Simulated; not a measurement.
The relaxed structure here is a generated cell of HfN: the first start was made by a random draw of sites in a space group, and the end was not matched to a known phase here, so it may be hypothetical. Known forms of HfN include space group No. 225.

The end point of a relaxation of HfN. Space group P6/mmm (No. 191). Method: PBE (plane waves to 420 eV, PAW, scalar-relativistic).

```cif
data_Hf2N2
_chemical_formula_sum 'Hf2 N2'
_space_group_name_H-M_alt 'P6/mmm'
_space_group_IT_number 191
_space_group_name_Hall '-P 6 2'
_cell_length_a 6.07622
_cell_length_b 6.07622
_cell_length_c 3.94628
_cell_angle_alpha 90.000
_cell_angle_beta 90.000
_cell_angle_gamma 120.000
loop_
_atom_site_label
_atom_site_type_symbol
_atom_site_symmetry_multiplicity
_atom_site_Wyckoff_symbol
_atom_site_fract_x
_atom_site_fract_y
_atom_site_fract_z
_atom_site_occupancy
Hf1 Hf 2 c 0.33333 0.66667 0.00000 1
N1 N 2 d 0.33333 0.66667 0.50000 1
```

```yaml
volume_per_atom: 31.54 Å³
band_gap: zero (metallic)
Density of states at the Fermi level: about 1.1 states/eV/atom (0.05 eV Fermi–Dirac broadening, 9×9×12 k-mesh)
shortest_distances: Hf–N 1.97 Å; Hf–Hf 3.51 Å; N–N 3.51 Å
k-mesh: 9×9×12
```

Band energies at high-symmetry points (eV from the Fermi level; labels of this space group; no spin-orbit coupling), from −5 eV up to 1.8 eV:

| point | energies |
|---|---|
| Γ | -2.34 -1.59 -1.59 -0.62 -0.62 0.21 0.50 1.41 1.41 1.53 1.53 |
| M | -1.82 -1.74 -1.73 -0.20 -0.13 0.05 0.29 0.38 0.60 1.49 |
| K | -1.89 -1.66 -1.66 -0.08 0.01 0.08 0.08 0.33 0.33 |
| A | -4.74 -4.49 -2.92 -2.92 -1.96 -1.96 -1.86 1.07 1.07 1.41 1.41 |
| L | -4.64 -4.56 -3.05 -2.79 -2.17 -1.79 -0.97 -0.12 0.68 1.13 |
| H | -4.60 -4.60 -3.14 -2.48 -2.48 -1.72 -0.52 -0.52 0.33 |

The run was made without spin polarisation, so magnetic order was not tested.

The run could not lower the symmetry of its start; a shaken copy of this end point relaxes with PBE to Cmc2₁ (No. 36), 1.94 eV/atom lower.
